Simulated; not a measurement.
An input (plane waves, PAW) for zincblende-structured ThSb that has something wrong with it:

```yaml
crystal:
  lattice:
    - [0.0, 3.4972745808, 3.4972745808]
    - [3.4972745808, 0.0, 3.4972745808]
    - [3.4972745808, 3.4972745808, 0.0]
  atoms:
    - { symbol: Th, position: [0.0, 0.0, 0.0] }
    - { symbol: Sb, position: [0.25, 0.25, 0.25] }
basis:
  ecutwfc: 420
  ecutrho_ratio: 4
kpoints:
  mp_grid: { grid: [1, 1, 1] }
hamiltonian:
  xc: pbesol
scf:
  occupations: { method: gaussian, width: 0.05 }
  max_iter: 75
output:
  forces: true
  stress: true
```

Launched as:
```sh
dft run input.yaml --threads 4 --pin off --max-ram 4096MiB --backend cpu --events-out ev --progress --plain --runs-dir out
```

What the program printed:

```
SCF iter   1: F=—  HF=-19466.383582 eV  |F-HF|=—  |Δ(HF+E_count)|=         —  Δρ=2.11e-2  dr2=5.02e-1
SCF iter   2: F=—  HF=-19466.195546 eV  |F-HF|=—  |Δ(HF+E_count)|=   1.88e-1  Δρ=1.03e-2  dr2=1.82e-1
SCF iter   3: F=—  HF=-19466.345644 eV  |F-HF|=—  |Δ(HF+E_count)|=   1.50e-1  Δρ=1.17e-2  dr2=2.82e-1
SCF iter   4: F=—  HF=-19466.266308 eV  |F-HF|=—  |Δ(HF+E_count)|=   7.93e-2  Δρ=2.11e-3  dr2=5.21e-3
SCF iter   5: F=—  HF=-19466.267406 eV  |F-HF|=—  |Δ(HF+E_count)|=   1.10e-3  Δρ=3.95e-4  dr2=1.42e-4
SCF iter   6: F=—  HF=-19466.267480 eV  |F-HF|=—  |Δ(HF+E_count)|=   7.38e-5  Δρ=1.47e-4  dr2=2.93e-5
SCF iter   7: F=—  HF=-19466.267462 eV  |F-HF|=—  |Δ(HF+E_count)|=   1.77e-5  Δρ=1.76e-5  dr2=2.14e-7
SCF iter   8: F=-19466.267463 eV  HF=-19466.267463 eV  |F-HF|=1.04e-8  |Δ(HF+E_count)|=   2.31e-7  Δρ=2.52e-6  dr2=4.41e-9
```

```
SCF 1 converged in 8 iterations: F = -19466.267463 eV  dr2 = 4.41e-9
SCF converged after 8 iterations
Free energy (F): -19466.267463 eV
E sigma→0 (E₀):  -19466.253358 eV
Entropy (-TS):   -0.028209 eV (-14.105 meV/atom)
Fermi energy:    8.688634 eV
--- Forces (eV/Å), atoms counted from 1 ---
  atom   1  Th     0.00000000     0.00000000     0.00000000
  atom   2  Sb     0.00000000     0.00000000     0.00000000
--- Stress (GPa, compression-positive) ---
       -8.515704       0.000000       0.000000
        0.000000      -8.515704       0.000000
        0.000000       0.000000      -8.515704
  P = ⅓ Tr σ = -8.5157 GPa (-85.157 kbar)
```

Q: What is wrong with it?

A: One k-point for a small cell. Against the sound input: kpoints.mp_grid.grid: [8, 8, 8] → [1, 1, 1] (the cap on iterations is only a precaution).

The run converged all the same; its pressure of -9 GPa shows the fault against the sound run's. Its energy lies -1078 meV/atom from the sound one. Cost: 0.72 s on 4 threads of Arm Neoverse N1 (shared host), peak memory 0.32 GiB. The run before the change (PBEsol, 420 eV, 8×8×8 mesh) gave:

| run | P (GPa) | gap on the mesh (eV) | cell moment (μB) | largest force component (eV/Å) |
| --- | --- | --- | --- | --- |
| sound | 0.0 | metal | – | 0.000 |
| spoiled | -8.5 | metal | – | 0.000 |

This is a trial structure; measured cells of the compound in the Crystallography Open Database are in space group Fm-3m (rock salt).

Of that run: The cell is a metal with an odd number of electrons, and spin polarisation wasn't tried.
